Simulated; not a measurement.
NiTe:
```cif
data_Ni2Te2
_chemical_formula_sum 'Ni2 Te2'
_space_group_name_H-M_alt 'P63/mmc'
_space_group_IT_number 194
_space_group_name_Hall '-P 6c 2c'
_cell_length_a 4.02962
_cell_length_b 4.02962
_cell_length_c 5.29044
_cell_angle_alpha 90.000
_cell_angle_beta 90.000
_cell_angle_gamma 120.000
loop_
_atom_site_label
_atom_site_type_symbol
_atom_site_symmetry_multiplicity
_atom_site_Wyckoff_symbol
_atom_site_fract_x
_atom_site_fract_y
_atom_site_fract_z
_atom_site_occupancy
Ni1 Ni 2 a 0.00000 0.00000 0.00000 1
Te1 Te 2 c 0.33333 0.66667 0.25000 1
```

Relaxed at zero pressure with the unnamed program at the PBE level (PAW).

The volume is raised by 3 % and shape and atoms relax at that volume. What pressure results, and how do the axes share the change?

-2.8 GPa; a 0.9 %, b 0.9 %, c 1.1 %; the energy rises by 5 meV/atom.

Give the new structure.


Space group P6₃/mmc (No. 194); a = b = 4.067 Å, c = 5.350 Å, α = β = 90.00°, γ = 120.00°

```csv
atom,site,symmetry,x,y,z
Ni,2a,-3m.,0.0000,0.0000,0.0000
Te,2c,-6m2,0.3333,0.6667,0.2500
```

The phase is kept; no other phase was compared at this pressure.

Space group P6_3/mmc (NiAs type). The workflow started from an entry of the Crystallography Open Database (COD). Whether it is the stable phase at ambient conditions was not checked. The cell was relaxed with PBE under the symmetry of its start; its stability against distortions is not shown here. The workflow began spin-polarised and lost its moments. Scalar-relativistic: spin–orbit coupling is off unless named, which matters more the heavier the elements.

Potentials: the later of the program's two PAW sets.
